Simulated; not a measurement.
# BeTl2, settings compared

The input file (plane waves):

```yaml
crystal:
  lattice:
    - [0.0, 3.096807, 3.096807]
    - [3.096807, 0.0, 3.096807]
    - [3.096807, 3.096807, 0.0]
  atoms:
    - { symbol: Tl, position: [0.25, 0.25, 0.25] }
    - { symbol: Tl, position: [0.75, 0.75, 0.75] }
    - { symbol: Be, position: [0.0, 0.0, 0.0] }
  symmetry: { tolerance: 0.0003 }
kpoints:
  mp_grid: { grid: [5, 5, 5], shift: [0, 0, 0] }
magnetization:
  spin_polarized: false
scf:
  occupations: { method: fermi_dirac }
hamiltonian:
  pseudopotentials: { kind: paw }
  xc: pbe
basis:
  ecutwfc: 420
output:
  forces: true
  stress: true
  eigenvalues: true
```

Launch command:

```bash
dft run input.yaml --threads 1 --pin off --max-ram 2560MiB --backend cpu --events-out ev --progress --plain --runs-dir out
```

Origin of the cell: a known structure type with other elements, at an estimated volume, so it need not be a known compound.

The smearing width isn't typed, so it takes its default of 0.1 eV.

Output of this run (shortened):

```
Pseudopotentials: kind: paw
Pseudopotential: Tl, paw, valence charge 13, recommended cutoff 420 eV (normal), Tl.paw
Pseudopotential: Be, paw, valence charge 2, recommended cutoff 420 eV (normal), Be.paw
Functional definition: PBE
  exchange = pbe_x(kappa = kappa, mu = beta*pi^2/3)
  correlation = pbe_c(beta = beta)
Crystal: 3 atoms, lattice volume = 59.398 Å³
Basis set: ecut = 420 eV, 1211 PW (Γ), exchange–correlation on 60×60×60 points (8 copies of the dense FFT grid, shifted against one another)
Bands: 18, of which v1, the nominal top of the filled ones, is band 14 counted from 1 (13 counted from 0)
Symmetry: 48 space group operations
Space group: Fm-3m (ITA 225), of the structure as read, at distance tolerance 1.2e-3 Å
k-points: 10 of 125
[… 4 lines left out …]
Initial density: superposition of atomic densities (neutral atoms: chi_scale 0, normalization atom), corrected by the library's trained network
Functional: x = pbe(κ = 0.804, μ = 0.219515), c = pbe(β = 0.066725)
SCF iter   1: F=—  HF=-22979.274037 eV  Δρ=1.89e-3  dr2=4.65e-3
SCF iter   2: F=—  HF=-22979.272531 eV  Δρ=5.92e-4  dr2=2.17e-4
SCF iter   3: F=—  HF=-22979.272504 eV  Δρ=2.17e-4  dr2=1.75e-5
SCF iter   4: F=—  HF=-22979.272552 eV  Δρ=5.05e-5  dr2=1.17e-6
SCF iter   5: F=-22979.272554 eV  HF=-22979.272554 eV  Δρ=9.34e-6  dr2=5.41e-8
SCF iter   6: F=-22979.272554 eV  HF=-22979.272554 eV  Δρ=2.36e-6  dr2=7.24e-9
SCF 1 converged in 6 iterations: F = -22979.272554 eV  dr2 = 7.24e-9
SCF converged after 6 iterations
Free energy (F): -22979.272554 eV
Harris-Foulkes:  -22979.272554 eV  (|F-HF|=5.66e-9)
Internal energy: -22979.247716 eV  (E = F + TS)
E sigma→0 (E₀):  -22979.260135 eV
Entropy (-TS):   -0.024838 eV (-8.279 meV/atom)
Fermi energy:    11.693753 eV
--- Per-component energies (eV) ---
  E_band       = 52.011041
  E_kinetic    = 692.675258
  E_local      = -1758.744153  (includes V_loc(G=0)·N_el)
  E_nonlocal   = 638.264617
  E_hartree    = 669.157031
  E_xc         = -481.140548
  E_vxc        = -305.729873  (∫ρ·V_xc dr)
  E_paw        = -20391.578773  (= ΣΔE_a)
  E_vpaw       = -552.771451  (= ΣTr[D̂ρ^β])
  E_aug_tail   = 0.000066  (compensation charges beyond the density's cutoff)
  E_ewald      = -2347.881213
  E_smearing   = -0.024838  (= −TS)
  Σ components = -22979.272554   (vs F -22979.272554, Δ=0.00e0)
--- Forces (eV/Å), atoms counted from 1 ---
  atom   1  Tl    -0.000000     0.000000     0.000000
  atom   2  Tl     0.000000     0.000000     0.000000
  atom   3  Be    -0.000000     0.000000     0.000000
  max |Σ_I F_I| component: 1.45e-18 eV/Å
--- Stress (GPa, compression-positive) ---
       10.262347      -0.000000      -0.000000
       -0.000000      10.262347      -0.000000
        0.000000      -0.000000      10.262347
  P = ⅓ Tr σ = 10.2623 GPa (102.623 kbar)
```

The same input was run again with these changes:

1. `kpoints.mp_grid.shift` [0, 0, 0] → [0.5, 0.5, 0.5]; `scf.mixing.algorithm` default → broyden; `scf.mixing.beta` default → 0.5; `scf.mixing.ndim` default → 16
2. `basis.ecutwfc` 420 → "25.7 Ry"
3. `kpoints.mp_grid.shift` [0, 0, 0] → [0.5, 0.5, 0.5]
4. `magnetization` { spin_polarized: false } → { spin_polarized: true, spin_orbit: true }; `hamiltonian.pseudopotentials` { kind: paw } → { kind: nc }; `scf.max_iter` default → 75; typed moments: none

| run | end | SCF iterations | P (GPa) | max force component (eV/Å) | moment (μB) | ΔE(σ→0) (meV/atom) |
| --- | --- | --- | --- | --- | --- | --- |
| base | converged | 6 | 10.26 | 0.000 | – | 0 |
| 1 | converged | 6 | 10.16 | 0.028 | – | 5.99 |
| 2 | converged | 6 | 10.28 | 0.000 | – | 2.63 |
| 3 | converged | 7 | 10.16 | 0.028 | – | 5.99 |
| 4 | input refused | 0 | – | – | – | – |

Energies are compared only where functional, datasets, charge and starting cell are the same.

Caveats of the base run: no spin-orbit coupling, though heavy elements are present; the k mesh is coarse if the cell is a metal.

Run 1: the k mesh keeps only part of the crystal's symmetry.
Run 2: the cutoff lies below the datasets' advice.
Run 3: the k mesh keeps only part of the crystal's symmetry.

Time of the base run: 0.92 s on 1 thread of Intel(R) Xeon(R) Platinum 8375C CPU @ 2.90GHz (Ice Lake) (shared host), peak memory 0.33 GiB, from the program's own first density.
